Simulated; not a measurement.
**Relaxing ThRhGe in the BaPtSb-type structure**

The computed numbers are results of PBEsol, scalar-relativistic (no spin polarisation) in a plane-wave PAW code at 420 eV, 8×8×8 k-mesh, Gaussian smearing of 0.05 eV. The datasets are the program's generated set soft_2.

The cell came from substitution into a structure type; whether the compound takes it is for experiment to say.

The start:

```cif
data_structure
_symmetry_space_group_name_H-M 'P 1'
_symmetry_Int_Tables_number 1
_cell_length_a 4.2088
_cell_length_b 4.2088
_cell_length_c 4.5327
_cell_angle_alpha 90.000
_cell_angle_beta 90.000
_cell_angle_gamma 120.000
_cell_volume 69.54
loop_
_atom_site_label
_atom_site_type_symbol
_atom_site_fract_x
_atom_site_fract_y
_atom_site_fract_z
_atom_site_occupancy
Th1 Th 0.00000 0.00000 0.00000 1
Rh1 Rh 0.66667 0.33333 0.50000 1
Ge1 Ge 0.33333 0.66667 0.50000 1
```

The first steps of the search for zero pressure:

| run | level | k-mesh | kind | V (Å³/atom) | P (GPa) | gap on the mesh (eV) |
| --- | --- | --- | --- | --- | --- | --- |
| 1 | PBEsol | 6×6×4 | fixed cell | 23.18 | -9.3 | metal |

(1) At which volume does PBEsol reach zero pressure?

Answer:

(1) About 20.4 Å³/atom, about 12 % under the start.

The steps that followed:

| run | level | k-mesh | kind | V (Å³/atom) | P (GPa) | E − E(final) (meV/atom) | gap on the mesh (eV) |
| --- | --- | --- | --- | --- | --- | --- | --- |
| 2 | PBEsol | 6×6×4 | shape and atoms relaxed, volume fixed | 23.18 | -12.0 | – | metal |
| 3 | PBEsol | 6×6×4 | shape and atoms relaxed, volume fixed | 22.02 | -8.0 | – | metal |
| 4 | PBEsol | 6×6×4 | shape and atoms relaxed, volume fixed | 20.92 | -2.4 | – | metal |
| 5 | PBEsol | 6×6×4 | shape and atoms relaxed, volume fixed | 20.52 | -0.1 | – | metal |
| 6 | PBEsol | 8×8×8 | shape and atoms relaxed, volume fixed | 20.52 | -0.9 | 0.4 | metal |
| 7 | PBEsol | 8×8×8 | shape and atoms relaxed, volume fixed | 20.40 | -0.1 | 0.0 | metal |

The final structure (symmetry read at 0.01 Å). Symmetry: P-6m2, No. 187, hexagonal system. Conventional cell: a = 4.380 Å, b = 4.380 Å, c = 3.682 Å, α = 90.00°, β = 90.00°, γ = 120.00°. Th (site symmetry -6m2) is surrounded by 6 Rh at 3.13 Å and 6 Ge at 3.13 Å. Rh (site symmetry -6m2) has 3 Ge at 2.53 Å as nearest neighbours. Around Ge (site symmetry -6m2) lie 3 Rh at 2.53 Å. (Neighbours are counted to 15 % beyond the shortest distance.)

At the final geometry the gap, band path included, is zero (metallic). The equation of state gives B0 = 124 GPa. Against the elements' standard states, run alike and uncorrected, the formation energy is -0.91 eV/atom. The runs in the table took roughly 7 core-minutes.

**Why it comes out so.**

With 43 valence electrons in the calculation's cell and no magnetic order, the bands, two electrons each, can't all be full or empty: band theory demands a metal. (Only strong correlation, outside this picture, could make a Mott insulator of it.)

The equation of state has an unusual shape (B0′ outside 2.8 to 7.5), so B0 is less sure. These numbers lack spin–orbit coupling. Spin polarisation wasn't tried.
